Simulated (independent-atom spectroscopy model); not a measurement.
Model calculation of the angle-resolved photoelectron peak ratio of a uniform film on a substrate, with effective attenuation lengths from TPP-2M inelastic mean free paths (nominal band gaps) corrected for elastic scattering by the single-scattering albedo, Dirac-Hartree-Slater cross sections, magic-angle geometry in the dipole approximation. Angles are from the surface normal. Film VO₂ (4.57 g/cm³) on InP (4.81 g/cm³), photon energy 5414.7 eV, peaks V 2s (film) and In 2p3/2 (substrate).

Attenuation lengths: 6.80 nm for the film peak in the film, 2.73 nm for the substrate peak in the film and 2.98 nm in the substrate.

Question: The model is R = R∞·[1 − exp(−d/(L_f cos θ))]/exp(−d/(L_s cos θ)), with L_f and L_s the lengths of the film and substrate peaks in the film, and R∞ = 0.2256 the ratio of the two bulk signals. How thick is the film?

```csv
emission angle (°),film/substrate ratio
0,0.366
10,0.378
20,0.418
30,0.502
40,0.671
45,0.821
50,1.06
55,1.46
```

Answer: d = 3.7 nm. At normal emission 1 − exp(−d/L_f) = 0.419 and exp(−d/L_s) = 0.258, which gives R ≈ 0.366.
